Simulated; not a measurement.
Crystals of one structure type (rock salt) and one family of elements, relaxed and computed with LDA in a plane-wave PAW code.

```
crystal  K_Hill (GPa)  G_Hill (GPa)
-------  ------------  ------------
LaBi             56.4          29.7
LaSb             60.7          32.3
LuBi             66.0          38.5
ScBi             69.7          35.4
LuSb             72.9          43.6
YAs              88.0          57.2
ScAs             98.9             ?
```

### Question
Fit a straight line to ln G against ln K and predict the withheld value.

### Answer
Least squares on the 6 shown rows: ln G = 1.47 × ln K + (-2.557), with a scatter of 5 %. For ScAs this gives 66.4. The run itself gave 60.4, below the line by more than the typical scatter. ScBi, the other scandium compound, also lies well below the line, and ScAs is stiffer than every fitted row, so the line is extrapolated here.

Standing as an ambient phase not checked: LaBi, rock salt; LaSb, rock salt; LuBi, rock salt; ScBi, rock salt; LuSb, rock salt; YAs, rock salt; ScAs, rock salt. All cells were relaxed under the symmetry of their starts (and spin orders); stability against distortions was not tested throughout. Rows with no word on spin ran without spin polarisation. Spin–orbit coupling is left out wherever it is not named.

Potentials: the later of the program's two PAW sets.
